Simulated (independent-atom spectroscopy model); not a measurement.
Simulated: angle-resolved photoelectron peak ratio of a uniform film on a substrate, with effective attenuation lengths from TPP-2M inelastic mean free paths (nominal band gaps) corrected for elastic scattering by the single-scattering albedo, Dirac-Hartree-Slater cross sections, magic-angle geometry in the dipole approximation. Angles are from the surface normal. Film Co (8.25 g/cm³) on SiO₂ (2.2 g/cm³), photon energy 1486.7 eV, peaks Co 2p3/2 (film) and O 1s (substrate).

Attenuation lengths: 0.939 nm for the film peak in the film, 1.21 nm for the substrate peak in the film and 2.59 nm in the substrate.

Task: The model is R = R∞·[1 − exp(−d/(L_f cos θ))]/exp(−d/(L_s cos θ)), with L_f and L_s the lengths of the film and substrate peaks in the film, and R∞ = 2.910 the ratio of the two bulk signals. How thick is the film?

| emission angle (°) | film/substrate ratio |
| --- | --- |
| 0 | 4.37 |
| 10 | 4.46 |
| 20 | 4.76 |
| 30 | 5.36 |
| 40 | 6.44 |
| 45 | 7.31 |
| 50 | 8.54 |
| 55 | 10.4 |

Result: d = 1.0 nm. At normal emission 1 − exp(−d/L_f) = 0.655 and exp(−d/L_s) = 0.437, which gives R ≈ 4.37.
